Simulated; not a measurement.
Formation energies at 0 K from plane-wave PAW PBEsol, against the elements in the same set-up, with no fitted corrections:

| phase | ΔH_f (eV/atom) |
|---|---|
| Mn3Pt, P6_3/mmc (Mn on 6h, Pt on 2d) | -0.177 |
| MnPt3, Cu3Au type | -0.297 |

Is MnPt, L1₀ or tetragonal B2 stable against these phases and the elements? Estimate its formation energy too.

Its ΔH_f is -0.382 eV/atom. The lowest competing mixture is 0.50 MnPt3 + 0.50 Mn3Pt (fractions of atoms) at -0.237 eV/atom, so it lies about 0.15 eV/atom below it and is stable within this set. The Mn3Pt here is a hexagonal cell run without spin polarisation; real ordered Mn3Pt is a Cu3Au-type antiferromagnet, which is not in the table and could narrow this margin. The full set behind this holds at least three quarters of the ordered compounds of these elements in the selection from the Crystallography Open Database that was checked; others could change the result.

Spin orders computed, not proven ground states: MnPt, L1₀ or tetragonal B2 antiferromagnetic; MnPt3, Cu3Au type ferromagnetic. Built on a structure type that need not be the filed one of that space group: MnPt, L1₀ or tetragonal B2. Standing as an ambient phase not checked: MnPt, L1₀ or tetragonal B2; Mn3Pt, P6_3/mmc (Mn on 6h, Pt on 2d); MnPt3, Cu3Au type. All cells were relaxed under the symmetry of their starts (and spin orders); stability against distortions was not tested throughout. Cells of antiferromagnets are given as chemical subcells. Rows with no word on spin ran without spin polarisation. Scalar-relativistic: spin–orbit coupling is off unless named, which matters more the heavier the elements.

Potentials: the later of the program's two PAW sets.

Formation energies count from the lowest solids of the elements computed at the same level, not from gases.
